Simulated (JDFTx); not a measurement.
* **surface**: ZnPd(001), Pd outermost, slab composition Zn2Pd3
* **bulk**: ZnPd, P4/mmm, lattice of mp-1652 (not re-optimised)
* **slab**: 5 atoms in 5 planes, 1x1, 6.6 Å between the outermost planes
* **in-plane cell**: 2.891 × 2.891 Å, 8.36 Å²
* **cell height**: 22.7 Å
* **sampling**: 8×8×1 k mesh, Fermi smearing 0.01 Ha, no spin polarisation

Whether this polymorph is the ambient one wasn't checked.

Profiles through the double layer of this slab, charged, in CANDLE, water, 1 M KCl; PBE, GBRV ultrasoft potentials, plane waves to 20/100 Ha, a modified build of JDFTx. z is the height above the outermost atoms, φ the plane-averaged electrostatic potential energy of an electron (zero in the bulk liquid), ρ_b the bound charge of solvent and ions, s the cavity shape function (0 in the solid, 1 in the liquid).

```csv
z (Å),n (e/Å³),s,φ (eV),ρ_b (10⁻³ e/Å³)
0.88,0.2078,0.00,-2.697,-0.01
1.34,0.0458,0.00,-1.169,-0.58
1.80,0.0119,0.00,-0.265,-4.58
2.27,0.0032,0.08,-0.046,-1.40
2.73,0.0009,0.32,-0.024,0.56
3.19,0.0002,0.62,-0.018,0.21
3.66,0.0001,0.89,-0.015,0.05
4.12,0.0000,0.99,-0.012,0.01
4.58,0.0000,1.00,-0.011,0.00
5.05,0.0000,1.00,-0.009,0.00
5.51,0.0000,1.00,-0.008,0.00
5.97,0.0000,1.00,-0.007,0.00
6.44,0.0000,1.00,-0.006,0.00
6.90,0.0000,1.00,-0.005,0.00
7.36,0.0000,1.00,-0.004,0.00
7.83,0.0000,1.00,-0.004,0.00
```

Task: Is the electrode positively or negatively charged, and roughly by how much?

Result: Positively: σ = 4.3 μC/cm² per face. The liquid's bound charge is of the opposite sign overall, and far from the surface φ decays with the screening length (3.0 Å).
